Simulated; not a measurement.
C in space group Ibam (No. 72; C on 8j, C on 4a) under volume change, r²SCAN (plane waves, PAW), shape and atoms relaxed at each volume.

```tsv
V (Å³/atom)	E − E(relaxed) (meV/atom)	P (GPa)	gap on the k-mesh (eV)
5.210	64.8	43.47	2.92
5.381	27.4	26.83	3.01
5.553	6.5	12.44	3.09
5.725	0.0	0.00	3.16
5.897	5.9	-10.74	3.22
6.068	22.5	-20.01	3.28
6.240	48.3	-27.98	3.32
```

### Question
What does a third-order Birch–Murnaghan fit give for V₀, B₀ and B′?

### Answer
V₀ = 5.72 Å³/atom, B₀ = 384 GPa, B′ = 3.9.

### Question
How does the gap respond to pressure near equilibrium?

### Answer
dE_g/d ln V ≈ 2.2 eV, so dE_g/dP = −(dE_g/d ln V)/B₀ ≈ -5.6 meV/GPa (for the gap sampled on this mesh).

The start of the workflow was typed in or built on a structure type; neither database checked (COD, Materials Project) lists it. It is not the phase usual at ambient conditions (space group No. 194, 227). The r²SCAN relaxation kept the symmetry of its start; its stability against distortions is not shown here. The volume moved by 19 % from the start of the relaxation.

Potentials: the earlier of the program's two PAW sets. The files were generated under PBE; for other functionals the program regenerates the frozen cores, and for LDA and PBEsol the local potential too.
